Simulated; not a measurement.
CmGa2 in the MoPt2-type structure

Computed with an electronic-structure code (plane waves, PAW, 420 eV cutoff): PBEsol, scalar-relativistic, collinear spin, Γ-centred 12×12×12 mesh, 0.05 eV Gaussian smearing. The datasets are the program's generated set soft_2.

```
Cm Ga
1.0
    -1.70260    2.20405    4.25884
     1.70260   -2.20405    4.25884
     1.70260    2.20405   -4.25884
Cm Ga
1 2
Direct
  0.00000 0.00000 0.00000
  0.65880 0.65880 0.00000
  0.34120 0.34120 0.00000
```

The structure was built from a prototype; whether the compound forms in it isn't claimed.

Magnetic state: ferromagnetic, site spin moments Cm 6.61 μB.

The cell is relaxed to zero pressure at this level.

Path: Γ–X–F2 | Σ0–Γ–Y0 | U0–X | Γ–R–W–S–Γ–T–W, with Γ = (0.000, 0.000, 0.000), X = (0.500, 0.500, -0.500), F2 = (0.290, 0.710, -0.290), Σ0 = (-0.290, 0.290, 0.290), Y0 = (0.317, -0.317, 0.317), U0 = (0.683, 0.317, -0.317), R = (0.000, 0.500, 0.000), W = (0.250, 0.250, 0.250), S = (0.500, 0.000, 0.000), T = (0.000, 0.000, 0.500) in reciprocal vectors of the calculation's cell.

**Question.** Is it a metal or an insulator, and if it has a gap, where are the band edges on this path?

**Answer.** A metal: bands cross the Fermi level.

Bands as a text map, energy in eV from the Fermi level (dashes), each leg drawn with the same width, + spin up, o spin down, # both:
```
  4.86 |       o +   ++    o  +        +  +oo+ ooo     #      +     ooo
  4.57 |    +    +++++ o +   oo     +    o+       ooo     o ++o ooo    
  4.29 |#+++++++#       oo#o     +++++#oo  #+ +         o  #o  o   #   
  4.00 |o   oo#oo+o     o o o  ++    oo    o  o   oo++++oooo o         
  3.71 |+o     +   oo   +#+#o#      o ++   +oo #+o  o    o#++ +     #++
  3.43 |  oo ++  o+  o o+   #o#    o + o#  +    o++  ooo#o+    +++++ oo
  3.14 |++  +   +oo## o+  +    oooo + +  +oo+     ++     + +        +  
  2.86 |  #o   +#      + + +##   o +    +    +++ + o+    #+  +         
  2.57 |ooo+   o  ooo#    oo   oo o   o+ o+ o   +   +   o oooo       ++
  2.29 |  ++ooo  ++++o  oo  ++#++ + oo oooo    ooo   ###++  o+ oooooooo
  2.00 |++o     +     #oo ++o#o+++oo  + o+ + oo   o o   #o++  o        
  1.71 | o+  o    ++++o  + o  +ooo+ oo   ooo#oo##o # +++  o +o     ++##
  1.43 |o  o#+##oo   + oooo  +      ++o#o#oo  ooo#o oooo   o#o#####oooo
  1.14 |ooooooo   oooo#o#ooooo######oooo#o#oo##ooooo#ooooooooo#oooooooo
  0.86 |oo#ooooooooooooo#ooooooooooooooo#o#ooo#ooo##oooo##ooooooooooooo
  0.57 |ooo#ooooooooo ++oooo#ooooooo#oooo  #o#o+###o##o#ooooooo#oooooo#
  0.29 |oooo   oo oooo  oooo ooooo o  ooo#oo+oo#+++oo + o  oo+  +++++++
  0.00 |----+++--++++oo-#-----------o+--##--#-ooooo+-----oo---------+oo
 -0.29 |   o++++     +o#    o    +++++       o            +  #o     o  
 -0.57 | +o o  o+     o#   +o o++      + o++o++    o     o  + +    #   
 -0.86 |++ +oooo#     o  +++ o       o+ +#o               #+o+ o       
 -1.14 |+ +o   +o#oooo+ o++o  +       ++o oo      #+ +++   + o +  #    
 -1.43 | o#+    + ++++  +o  +          o+#+o        +oooo+      oo     
 -1.71 |o#  +++       +   o  +      o+o+o o+##+    +o   +  o  + ++     
 -2.00 |+              # ++         + +   +oo#o    o+o oo  + +o+++++   
 -2.29 |         +    o    + +         o   ++ ####+   o +#+ +#++oo#####
 -2.57 |#++++++  o++++++###+##+++++#++#++++++++#++# ++++++### +#+++++++
 -2.86 |#++++++++++++++++###++++++++++#+++++++++##+++++++++#++#########
        Γ    X     FΣ     Γ    YU    XΓ    R    W     S    Γ    T     W
```

Without a U the 5f levels of Cm lie too near the Fermi level, so their share of the states there, and what hangs on it, is overstated. No spin–orbit coupling, a notable omission for heavy elements. The run wasn't fully tested for a lower electronic state. Site moments are of spin, integrated over atomic spheres. No antiparallel order was tried.

Time and hardware: the run behind this (3 atoms in its input, 2 SCF iterations) took 49 s of wall time on 4 threads (processor not recorded). The program was a development build.
